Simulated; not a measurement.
The start is a generated trial cell of Hf in the AFLOW prototype A_hR1_166_a (A_i). The structure is fully relaxed (lattice and positions, P = 0) with PBE (plane waves to 420 eV, PAW, scalar-relativistic). The first steps use a coarse 12×12×12 k-mesh.

Input geometry:
```yaml
crystal:
  lattice:
    - [2.15728, 1.24551, 1.39237]
    - [-2.15728, 1.24551, 1.39237]
    - [0.00000, -2.49101, 1.39237]
  atoms:
    - { symbol: Hf, position: [0.00000, 0.00000, 0.00000] }
```

| Quantity | Value |
|---|---|
| Initial pressure | +5.2 GPa (positive: the cell is compressed) |
| Outcome | The space group goes from R-3m (No. 166) to Im-3m (No. 229); the end is bcc (W type), with 1 atom in the primitive cell |
| Volume change | -0.7 %, from 22.45 to 22.29 Å³/atom |
| Shortest distances (start → end) | The closest pairs of elements (up to four, under 3.6 Å), start → end: Hf–Hf 2.85 → 3.07 Å |
| Band gap at the end | zero (metallic) |
| Optimiser moves | 12 |

Final structure:

Space group Im-3m (No. 229); a = 3.5460 Å, b = 3.5460 Å, c = 3.5460 Å, α = 90.00°, β = 90.00°, γ = 90.00°

```
atom  site  symmetry       x       y       z
----  ----  --------  ------  ------  ------
Hf      2a      m-3m  0.0000  0.0000  0.0000
```
(The calculation used a cell of 1 atom; values per cell refer to that cell.)

Final values are on a 18×18×18 k-mesh of the relaxed cell. No spin polarisation in the result.

The run could not lose the symmetry of its start.

This is a known allotrope of Hf, reached from a generated start. Known forms of Hf include space group No. 194.
